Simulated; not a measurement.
# In₃Ru, first-principles data

In3Ru:
```
In3Ru
1.0
    7.08718     0.00000     0.00000
    0.00000     7.08718     0.00000
    0.00000     0.00000     7.36495
In Ru
12 4
Direct
  0.15596   0.15596   0.26306
  0.84404   0.84404   0.73694
  0.34404   0.65596   0.76306
  0.65596   0.34404   0.23694
  0.84404   0.84404   0.26306
  0.15596   0.15596   0.73694
  0.65596   0.34404   0.76306
  0.34404   0.65596   0.23694
  0.50000   0.00000   0.00000
  0.50000   0.00000   0.50000
  0.00000   0.50000   0.50000
  0.00000   0.50000   0.00000
  0.65499   0.65499   0.00000
  0.34501   0.34501   0.00000
  0.84501   0.15499   0.50000
  0.15499   0.84501   0.50000
```

Space group P4_2/mnm (No. 136); conventional cell a = b = 7.0872 Å, c = 7.3650 Å, α = β = γ = 90.00°.

Method: PBE in a plane-wave PAW code. Geometry: relaxed at this level of theory. Other levels are named where they apply.

### Cell and energy

```
Item                                                          Result
-----------------------------------------------------  -------------
Volume per atom                                             23.12 Å³
Density                                                   8.00 g/cm³
Formation energy from the elements (no fitted shifts)  -0.14 eV/atom
```

### Electronic structure

```
Item                                                                                               Value
----------------------------------------  --------------------------------------------------------------
Band gap                                                                              0.24 eV (indirect)
Valence-band maximum                                             on the A–Z line, 12 % of the way from A
Conduction-band minimum                   on the Γ–Z line, 77 % of the way from Γ (2 equivalent valleys)
Smallest direct gap on the standard path                                                         0.60 eV
```

The first step of the workflow began from a Materials Project structure, measured or hypothetical; the Crystallography Open Database copy checked does not list it. Whether it is the stable phase at ambient conditions was not checked. The PBE relaxation kept the symmetry of its start; its stability against distortions is not shown here. No spin polarisation was allowed. The references are the lowest solids computed at this level, not always the standard phases. Scalar-relativistic: spin–orbit coupling is off unless named, which matters more the heavier the elements.

Potentials: the earlier of the program's two PAW sets.
